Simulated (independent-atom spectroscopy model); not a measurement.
Calculated for a thin film: kinematic factor at the mean atomic weight, Rutherford cross section in the laboratory frame with L'Ecuyer screening, area = atoms × cross section. Energy loss, isotope splitting and nuclear resonances are left out, resolution is ideal, and atoms about as light as the ion give no peak. Conditions: 1 MeV ⁴He ions, scattering angle 160°.

**Question.** Which composition gives this spectrum?

| energy (keV) | relative intensity |
| --- | --- |
| 221 | 0.63 |
| 768 | 55.9 |
| 911 | 100.0 |

In this model the signal per atom, relative to the largest, is 0.00421 for the peak at 221, 0.160 for the peak at 768, 1.00 for the peak at 911.

A. ErCoB₄
B. ErCo₄B
C. ErCo₃B₂
D. Er₂Co₇B₃

**Answer.** D. Assignments: 221 B, 768 Co, 911 Er. Intensity over signal per atom gives B 0.63/0.00421 ≈ 150, Co 55.9/0.160 ≈ 350, Er 100.0/1.00 ≈ 100, in the ratio 3 : 7 : 2.
